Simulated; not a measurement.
Relaxed candidate structures of MoS$_{2}$:

A. R3m, hexagonal axes (No. 160), hR3; a = 3.175 Å, b = 3.175 Å, c = 18.582 Å, α = 90.00°, β = 90.00°, γ = 120.00°; S 3a (0.000, 0.000, 0.667); Mo 3a (0.000, 0.000, 0.250); S 3a (0.000, 0.000, 0.500)

B. P-6m2 (No. 187), hP9; a = 3.1723 Å, b = 3.1723 Å, c = 19.2396 Å, α = 90.00°, β = 90.00°, γ = 120.00°; Mo 1a (0.000, 0.000, 0.000); Mo 2h (0.333, 0.667, 0.323); S 2h (0.333, 0.667, 0.081); S 2g (0.000, 0.000, 0.242); S 2g (0.000, 0.000, 0.404)

C. P6₃/mmc (No. 194), hP6; a = 3.1710 Å, b = 3.1710 Å, c = 13.5623 Å, α = 90.00°, β = 90.00°, γ = 120.00°; S 4e (0.000, 0.000, 0.135); Mo 2c (0.333, 0.667, 0.250)

**Question.** Put the candidates in order of energy per atom, lowest first, for r2SCAN+rVV10 (plane waves to 500 eV, PAW, scalar-relativistic).

**Answer.** A (reference), B (+8 meV/atom), C (+23 meV/atom)

**Question.** Give each candidate's band gap.

**Answer.** No candidate is metallic. A: 1.02 eV (no spin-orbit coupling); B: 1.12 eV (no spin-orbit coupling); C: 1.33 eV (no spin-orbit coupling).

The lowest structure calculated, the 2H polytype (P6₃/mmc, hP6, with S on 4f, unlike C), is not among these; it lies under 0.01 eV/atom below the lowest of them. 1 run with a doubtful electronic state, a coarser numerical grid, an end not at rest or a source that can't be used is left out. Each run could gain symmetry but not lose that of its start, so entries can be saddle points. B is from a database, but isn't a known polytype: at one of the three gaps between its layers, S sits directly above S. A and C are generated by restacking layers: A has the stacking of the known 3R polytype, while C is a hypothetical stacking with S directly above S between layers. Energies are at zero temperature and pressure, without zero-point motion. No spin polarisation in the result. Gaps of cells over 8 atoms come from the SCF mesh and high-symmetry points alone.
